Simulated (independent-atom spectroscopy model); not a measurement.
# X-ray reflectivity of TiSi₂ / SiC / In₂O₃ / C / InP

Model calculation of the specular X-ray reflectivity by Parratt recursion with Névot-Croce roughness and Henke factors; no beam divergence or background; θ is the grazing angle of incidence, not 2θ. Photon energy 10000 eV; layers from the top.

```
layer  density (g/cm³)  thickness (nm)  roughness of its top (nm)
TiSi₂              3.7            4.02                       0.52
  SiC             2.92            12.9                       0.37
In₂O₃              6.4            5.97                       0.46
    C             2.03            5.17                       0.33
  InP             4.81       substrate                       0.89
```

```
θ (°)  log₁₀ R
 0.08    -0.01
 0.11    -0.02
 0.14    -0.02
 0.17    -0.03
  0.2    -0.06
 0.23    -0.57
 0.26    -2.01
 0.29    -0.65
 0.32    -0.61
 0.35    -0.97
 0.38    -1.58
 0.41    -1.33
 0.44    -1.25
 0.47    -1.51
  0.5    -2.23
 0.53    -4.33
 0.56    -2.65
 0.59    -2.62
 0.62    -2.94
 0.65    -3.10
 0.68    -2.99
 0.71    -2.99
 0.74    -3.15
 0.77    -3.57
  0.8    -4.72
 0.83    -3.54
 0.86    -3.07
 0.89    -2.98
 0.92    -3.17
 0.95    -3.58
 0.98    -3.60
 1.01    -3.34
 1.04    -3.33
 1.07    -3.61
  1.1    -4.40
 1.13    -4.91
 1.16    -4.16
 1.19    -4.13
 1.22    -4.58
 1.25    -5.31
 1.28    -4.44
 1.31    -4.12
 1.34    -4.13
 1.37    -4.45
  1.4    -5.21
 1.43    -4.78
 1.46    -4.29
 1.49    -4.16
 1.52    -4.27
 1.55    -4.61
 1.58    -5.07
 1.61    -4.91
 1.64    -4.70
 1.67    -4.76
  1.7    -5.11
 1.73    -5.83
 1.76    -5.77
 1.79    -5.47
 1.82    -5.59
 1.85    -6.10
```

The reflectivity stays below one half from 0.23° on. Away from its ends the grid shows 11 minima deeper than 0.02 in log₁₀ R, and log₁₀ R is -6.1 at 1.85°.
